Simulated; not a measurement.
Values for one crystal, relaxed and computed with plane-wave PAW PBEsol; other levels are named.

Volume per atom: 20.79 Å³
Electronic character: metallic (no gap)
Highest zone-centre frequency: 292 cm⁻¹
Pressure derivative B′: 5.3
Density of states at the Fermi level: 0.16 states/eV per atom (mean over ±0.08 eV)
Mechanical stability: unstable (C has a negative eigenvalue)
Elastic constants (relaxed ions, GPa): C11 = 147, C12 = 65.9, C13 = 7.1, C33 = 168, C44 = -7.9

### Question
Which compound is it?
(A) Cu3PdN, anti-perovskite
(B) TiB2, MoSi2 or CaC2 type
(C) MoS2, fluorite
(D) Cu3Sb, P6/mmm (Sb on 1a, Cu on 1b, Cu on 2c)

### Answer
D, Cu3Sb, P6/mmm (Sb on 1a, Cu on 1b, Cu on 2c)

The start of the workflow was typed in or built on a structure type; neither database checked (COD, Materials Project) lists it. Whether it is the stable phase at ambient conditions was not checked. Symmetry was held in the PBEsol relaxation. The run is not spin-polarised. Its formation energy is positive at this level, so the cell may be metastable or incomplete. As this level gives no gap, shear constants depend on the k-mesh and smearing (Fermi–Dirac, 0.1 eV here). As this level gives no gap, phonon frequencies hold no LO–TO term and depend on the k-mesh and smearing (Fermi–Dirac, 0.1 eV here). Spin–orbit coupling is left out wherever it is not named.

Potentials: the earlier of the program's two PAW sets. The files were generated under PBE; for other functionals the program regenerates the frozen cores, and for LDA and PBEsol the local potential too.
